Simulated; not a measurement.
Mo:
```
CELL_PARAMETERS angstrom
     -1.56472     1.56472     1.56472
      1.56472    -1.56472     1.56472
      1.56472     1.56472    -1.56472
ATOMIC_POSITIONS crystal
  Mo 0.00000 0.00000 0.00000
```

Relaxed with PBEsol. Special points in fractions of this cell's reciprocal vectors: Γ (0.000, 0.000, 0.000); H (0.500, -0.500, 0.500); N (0.000, 0.000, 0.500); P (0.250, 0.250, 0.250).

Question: List the band energies nearest the Fermi level at these points for DFT-PBEsol with PAW potentials.

Answer: In eV from the Fermi level; up to four levels below and three above (degenerate sets whole; those above are left out at P), none deeper than 8.9 eV; … stands for higher levels left out; points with the same levels are listed once.

| k | below | above |
|---|---|---|
| Γ | -7.36 -1.43 -1.43 -1.43 | 1.66 1.66 … |
| H | -5.64 -5.64 | 4.10 4.10 4.10 … |
| N | -5.49 -3.53 | 1.66 1.71 2.35 … |
| P | -2.70 -2.70 -2.70 | … |

Space group Im-3m (bcc (W type)). The cell was relaxed with PBEsol under the symmetry of its start. No spin polarisation was allowed. Spin–orbit coupling is left out wherever it is not named.

Potentials: the earlier of the program's two PAW sets. The files were generated under PBE; for other functionals the program regenerates the frozen cores, and for LDA and PBEsol the local potential too.
